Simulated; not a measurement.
## Data sheet: AgI (DFT)

AgI:
```
AgI
1.0
    4.32688     0.00000     0.00000
   -2.16344     3.74719     0.00000
    0.00000     0.00000    14.38143
Ag I
4 4
Cartesian
  0.00000   0.00000   4.65431
  0.00000   0.00000  11.84502
  2.16344   1.24906   6.13442
  0.00000   2.49812  13.32513
  0.00000   0.00000   0.25887
  0.00000   0.00000   7.44959
  2.16344   1.24906   3.33382
  0.00000   2.49812  10.52454
```

Space group P6_3mc (No. 186); conventional cell a = b = 4.327 Å, c = 14.381 Å, α = β = 90.00°, γ = 120.00°.

Method: DFT-LDA with PAW potentials. Structure relaxed to zero pressure with the same functional. Other levels are named where they apply.

### Cell and energy

* **Volume per atom**: 29.15 Å³
* **Density**: 6.69 g/cm³
* **Formation energy from the elements (no fitted shifts)**: -0.17 eV/atom

### Electronic structure

Band gap: 1.25 eV (direct)
Valence-band maximum: at Γ
Conduction-band minimum: at Γ
Electron effective mass: 0.15, 0.20, 0.20 mₑ (principal values)
Hole effective mass, band 1 of 2 at the edge: 5.5 along x, 1.7 along z (mₑ)
Hole effective mass, band 2 of 2 at the edge: 0.19 along x, 1.7 along z (mₑ)

### Mechanics

- Bulk modulus (Birch–Murnaghan fit) = 21.6 GPa
- Pressure derivative B′ = 11.4
- Elastic constants (relaxed ions, GPa) = C11 = 44.0, C12 = 28.6, C13 = 11.7, C33 = 31.5, C44 = 7.2
- Mechanical stability = stable (all eigenvalues of C positive)
- Hill bulk and shear moduli = 23.7 and 8.6 GPa
- Young's modulus = 22.9 GPa
- Poisson's ratio = 0.34
- Debye temperature from the elastic constants = 123 K
- Piezoelectric stress constants (proper, relaxed ions, C/m²) = e15 = e24 = -0.03, e33 = -0.04

### Phonons

* **Highest zone-centre frequency (without LO–TO term)**: 141 cm⁻¹
* **Zone-centre stability**: no imaginary mode at Γ
* **Dynamical stability on the path**: stable (no imaginary branch)
* **Zero-point energy**: 15.4 meV/atom
* **Vibrational entropy at 300 K**: 51.8 J/(K·mol of atoms)

The first step of the workflow began from a Materials Project structure, measured or hypothetical. Its sites differ from those of the usual phase in this space group: another stacking or structure type. The LDA relaxation kept the symmetry of its start. The run is not spin-polarised. A crystal of weakly bound layers computed without a dispersion correction: the cell and the soft elastic constants depend strongly on that. Signs of piezoelectric constants follow the polarity of the cell as given. The references are the lowest solids computed at this level, not always the standard phases. Scalar-relativistic: spin–orbit coupling is off unless named, which matters more the heavier the elements.

Potentials: the earlier of the program's two PAW sets. The files were generated under PBE; for other functionals the program regenerates the frozen cores, and for LDA and PBEsol the local potential too.
